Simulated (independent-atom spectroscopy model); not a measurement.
## CeFe₄P₁₂: ion backscattering

Material: CeFe₄P₁₂, density 5.243 g/cm³ (from a DFT-relaxed cell). Calculated for a thin film: kinematic factor at the mean atomic weight, Rutherford cross section in the laboratory frame with L'Ecuyer screening, area = atoms × cross section. Energy loss, isotope splitting and nuclear resonances are left out, resolution is ideal, and atoms about as light as the ion give no peak.

Conditions: 1.5 MeV ⁴He ions, scattering angle 150°.

| energy (keV) | assignment | relative intensity | kinematic factor | cross section (b/sr) |
| --- | --- | --- | --- | --- |
| 923 | P | 79.0 | 0.6156 | 0.577 |
| 1147 | Fe | 80.6 | 0.7649 | 1.76 |
| 1348 | Ce | 100.0 | 0.8988 | 8.76 |

**Question.** How do the shares of the listed intensity compare with the atomic fractions?

**Answer.** Ce: 38.5 % of the intensity, 5.9 % of the atoms; Fe: 31.0 % of the intensity, 23.5 % of the atoms; P: 30.4 % of the intensity, 70.6 % of the atoms. The Rutherford cross section grows roughly as Z².
